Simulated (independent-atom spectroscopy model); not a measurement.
## Electron backscattering and penetration of K₃HS₂O₈

Material: K₃HS₂O₈, density 2.452 g/cm³ (from a DFT-relaxed cell). Monte Carlo simulation with 6000 electron tracks, free-atom Dirac elastic cross sections and the Joy-Luo stopping power; no straggling, secondaries or channelling.

Beam tilt 70° from the normal.

| beam (keV) | backscatter coefficient | mean exit energy / beam energy | depth holding 99 % of tracks (nm) | median deposition depth (nm) | radius holding 90 % of exits (nm) |
| --- | --- | --- | --- | --- | --- |
| 3 | 0.47 | 0.73 | 120 | 28 | 92 |
| 5 | 0.48 | 0.75 | 280 | 65 | 210 |
| 7 | 0.48 | 0.75 | 490 | 120 | 370 |

Run: 0.35 s of CPU time on 1 thread of Intel(R) Xeon(R) Processor @ 2.60GHz (shared host), peak memory 0.87 GiB.
